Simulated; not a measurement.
SnPS3 in space group R-3 (No. 148; Sn on 6c, P on 6c, S on 18f) at seven volumes, DFT-LDA with PAW potentials, shape and atoms relaxed at each. One row is withheld.

```tsv
V (Å³/atom)	P (GPa)
20.609	3.12
21.288	1.78
21.968	?
22.647	0.00
23.327	-0.51
24.006	-0.79
24.685	-0.91
```

**Question.** Fit the shown pressures and predict the withheld one.

**Answer.** P = (3/2)B₀(x^(7/2) − x^(5/2))[1 + (3/4)(B′ − 4)(x − 1)] with x = (V₀/V)^(2/3). Least squares on the six rows gives V₀ = 22.647 Å³/atom, B₀ = 19.7 GPa, B′ = 12.28. At V = 21.968, x = 1.0205 and P = 0.72 GPa. The run itself gave 0.76 GPa.

The first step of the workflow began from a Materials Project structure, measured or hypothetical; the Crystallography Open Database copy checked does not list it. COD files the formula under space group No. 7, 14, so this cell is another polymorph or a model. Its standing as an ambient phase is unchecked. The cell was relaxed with LDA under the symmetry of its start; its stability against distortions is not shown here. A crystal of weakly bound layers computed without a dispersion correction: the cell and the soft elastic constants depend strongly on that. Spin–orbit coupling is left out wherever it is not named.

Potentials: the later of the program's two PAW sets.
